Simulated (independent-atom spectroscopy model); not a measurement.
**X-ray fluorescence of Li₃FeOF₄**

Material: Li₃FeOF₄, density 2.98 g/cm³ (from a DFT-relaxed cell). Calculated with the Sherman equation for a thick sample under monochromatic light: primary fluorescence only, ideal detector. Only a fixed set of main lines is modelled (Kα, Kβ; from Sc Lℓ, Lη, Lα, Lβ1-4,6,15, Lγ1-3; from Gd Mα and Mβ, which are rough), and Siegbahn partners within 80 eV are merged at their weighted mean. Lines under 1 keV or 0.3 % are left out.

Conditions: 15 keV photons, incidence 45°, take-off 45° from the surface.

| energy (keV) | assignment | relative intensity | depth (μm) |
| --- | --- | --- | --- |
| 6.400 | Fe Kα1,2 | 100.0 | 39 |
| 7.058 | Fe Kβ1,3 | 16.0 | 47 |

The depth is the 1/e sampling depth of each line in this geometry.

No peak is listed for Li, O, F: its lines are not excited, lie outside the range or fall under the cut.
